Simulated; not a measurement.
Relaxed-ion elastic tensor of SnMo2C in space group P6_3/mmc (No. 194; Sn on 2d, Mo on 4f, C on 2a) in GPa (Voigt order), PBEsol (plane waves, PAW); density 9.28 g/cm³, 14.44 Å³ per atom.

|  | 1 | 2 | 3 | 4 | 5 | 6 |
|---|---|---|---|---|---|---|
| 1 | 286 | 158 | 147 | 0.0 | 0.0 | 0.0 |
| 2 | 158 | 286 | 147 | 0.0 | 0.0 | 0.0 |
| 3 | 147 | 147 | 329 | 0.0 | 0.0 | 0.0 |
| 4 | 0.0 | 0.0 | 0.0 | 54.0 | 0.0 | 0.0 |
| 5 | 0.0 | 0.0 | 0.0 | 0.0 | 54.0 | 0.0 |
| 6 | 0.0 | 0.0 | 0.0 | 0.0 | 0.0 | 64.0 |

**Question.** Is the crystal mechanically stable?

**Answer.** Yes: the smallest eigenvalue of C is 54.0 GPa.

**Question.** Work out the Voigt, Reuss and Hill averages.

**Answer.** K_V = 201, K_R = 200, K_H = 200; G_V = 64.4, G_R = 62.5, G_H = 63.5 GPa.

**Question.** Give Young's modulus, Poisson's ratio, Pugh's ratio and the universal anisotropy index.

**Answer.** E = 9KG/(3K + G) = 172 GPa; ν = 0.36; K/G = 3.16 (ductile by the Pugh limit of 1.75); A_U = 5G_V/G_R + K_V/K_R − 6 = 0.15.

**Question.** Estimate the sound speeds and the Debye temperature.

**Answer.** v_l = √((K + 4G/3)/ρ) = 5540 m/s, v_t = √(G/ρ) = 2620 m/s, mean 2940 m/s; Θ = (h/k)(3n/4πV)^(1/3) v_m = 360 K.

**Question.** Solve the Christoffel equation for the three sound speeds along x, y, z.

**Answer.** Eigenvalues of C_ijkl n_j n_l equal ρv². In km/s, slowest first: x 2.41, 2.63, 5.55; y 2.41, 2.63, 5.55; z 2.41, 2.41, 5.96.

**Question.** How much does each axis shrink under pressure?

**Answer.** Linear compressibilities β_i = Σ_j S_ij (j = 1 to 3): x 1.8, y 1.8, z 1.5 per TPa.

The start of the workflow was typed in or built on a structure type; neither database checked (COD, Materials Project) lists it. Whether it is the stable phase at ambient conditions was not checked. The PBEsol relaxation kept the symmetry of its start; whether a distortion lowers the energy is not shown. The run is not spin-polarised. As this level gives no gap, shear constants depend on the k-mesh and smearing (Fermi–Dirac, 0.1 eV here). Spin–orbit coupling is left out wherever it is not named.

Potentials: the earlier of the program's two PAW sets. The files were generated under PBE; for other functionals the program regenerates the frozen cores, and for LDA and PBEsol the local potential too.
